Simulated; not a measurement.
The relaxed structure here is a generated cell of Cu: the first start was made by placing the elements on the sites of a structure type, and the end was not matched to a known phase here, so it may be hypothetical. Known forms of Cu include space group No. 225.

The end point of a relaxation of Cu. Computed with PBEsol (plane waves to 420 eV, PAW, scalar-relativistic).

```cif
data_Cu2
_chemical_formula_sum 'Cu2'
_space_group_name_H-M_alt 'P 1'
_space_group_IT_number 1
_cell_length_a 2.51157
_cell_length_b 2.51157
_cell_length_c 4.14435
_cell_angle_alpha 90.000
_cell_angle_beta 90.000
_cell_angle_gamma 120.000
loop_
_space_group_symop_operation_xyz
  'x, y, z'
loop_
_atom_site_label
_atom_site_type_symbol
_atom_site_fract_x
_atom_site_fract_y
_atom_site_fract_z
_atom_site_occupancy
Cu1 Cu 0.33333 0.66667 0.25000 1
Cu2 Cu 0.66667 0.33333 0.75000 1
```

Problem. Find the space group and the Wyckoff positions (tolerance 0.01 Å).

Solution. Space group P6₃/mmc (No. 194); a = 2.512 Å, b = 2.512 Å, c = 4.144 Å, α = 90.00°, β = 90.00°, γ = 120.00°

| atom | site | symmetry | x | y | z |
|---|---|---|---|---|---|
| Cu | 2c | -6m2 | 0.3333 | 0.6667 | 0.2500 |

This is the hcp (Mg type).

Problem. Give the shortest distances between elements (the closest pairs, up to four, under 3.6 Å).

Solution. Cu–Cu 2.51 Å.

```yaml
volume_per_atom: 11.32 Å³
band_gap: zero (metallic)
Density of states at the Fermi level: about 0.38 states/eV/atom (0.05 eV Fermi–Dirac broadening, 21×21×11 k-mesh)
```

No spin polarisation in the result.

The run could not lose the symmetry of its start; a randomly shaken copy of 4 atoms returns to this structure.

All atoms sit on sites fixed by symmetry, so only the cell could relax.
